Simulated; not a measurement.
ZnSe:
```
CELL_PARAMETERS angstrom
      0.00000     2.68384     2.68384
      2.68384     0.00000     2.68384
      2.68384     2.68384     0.00000
ATOMIC_POSITIONS crystal
  Se 0.00000 0.00000 0.00000
  Zn 0.50000 0.50000 0.50000
```

Relaxed with PBE. Special points in fractions of this cell's reciprocal vectors: Γ (0.000, 0.000, 0.000); X (0.500, 0.000, 0.500); U (0.625, 0.250, 0.625); K (0.375, 0.375, 0.750); L (0.500, 0.500, 0.500); W (0.500, 0.250, 0.750).

**Question.** List the band energies nearest the Fermi level at these points for PBE in a plane-wave PAW code.

**Answer.** In eV from the Fermi level; about four levels below and three above (degenerate sets whole), none deeper than 8.9 eV; … stands for higher levels left out; points with the same levels are listed once.

```
k                                below           above
-  -----------------------------------  --------------
Γ  -6.51 -6.51 -6.51 -0.42 -0.42 -0.42          0.75 …
X              -4.92 -2.36 -2.36 -0.96          5.05 …
U              -6.23 -4.29 -4.27 -1.64  1.21 6.68 8.41
L        -6.40 -6.40 -5.56 -0.07 -0.07  3.35 5.05 5.05
W              -6.16 -3.78 -3.78 -3.68     3.04 5.93 …
```

Space group Fm-3m (rock salt). This is a known high-pressure phase of the composition, computed here at zero pressure and temperature. The PBE relaxation kept the symmetry of its start; whether a distortion lowers the energy is not shown. Spin–orbit coupling is left out wherever it is not named.

Potentials: the later of the program's two PAW sets.
